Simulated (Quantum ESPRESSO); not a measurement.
Quadrupole interaction in KMgH$_{3}$ (changed cell)

```yaml
crystal:
  lattice:
    - [3.96816, 0.00000, 0.00000]
    - [0.00000, 3.96816, 0.00000]
    - [0.00000, 0.00000, 4.02798]
  atoms:
    - { symbol: K, position: [0.00000, 0.00000, 0.00000] }
    - { symbol: Mg, position: [0.50000, 0.50000, 0.50000] }
    - { symbol: H, position: [0.50000, 0.00000, 0.50000] }
    - { symbol: H, position: [0.00000, 0.50000, 0.50000] }
    - { symbol: H, position: [0.50000, 0.50000, 0.00000] }
```
The cell was made here from a computed Materials Project entry: strained by +1 % along the cube axis and by -0.5 % across it, atoms relaxed (PBE without dispersion, pw.x of a modified build of Quantum ESPRESSO, symmetry kept). The parent is KMgH3 in Pm-3m; whether this form has been observed was not checked. Stability against distortions was not tested.

Convention: |Vzz| is the largest principal value, η_Q = (Vxx − Vyy)/Vzz, |C_Q| = |eQVzz/h|. Cores are frozen. Against all-electron runs on small test molecules, this scheme's |Vzz| missed by −3 to +1 % on H. Mg had no test against all-electron runs. Static lattice: thermal averaging is not included.

Quadrupole moments taken as inputs (sizes, barn, from the tables of PySCF and pymatgen): ³⁹K 0.0585, ²⁵Mg 0.199, ²H 0.00286.

### Question
What do the calculations give at each independent site (field gradients by PBE PAW (JTH datasets; density from pw.x of Quantum ESPRESSO, gradients reconstructed from it by a script), 30 Ha, k-mesh 6×6×6 through Γ)?

### Answer
```csv
site,site symmetry,Vzz (10²¹ V/m²),η_Q,∣C_Q∣ (MHz)
K (atom 1),4/mmm,under 0.2,–,under 0.27 (³⁹K)
Mg (atom 2),4/mmm,0.22,0.00,1.08 (²⁵Mg)
"H1 (atoms 3, 4)",mmm,0.54,0.01,0.038 (²H)
H2 (atom 5),4/mmm,0.48,0.00,0.033 (²H)
```
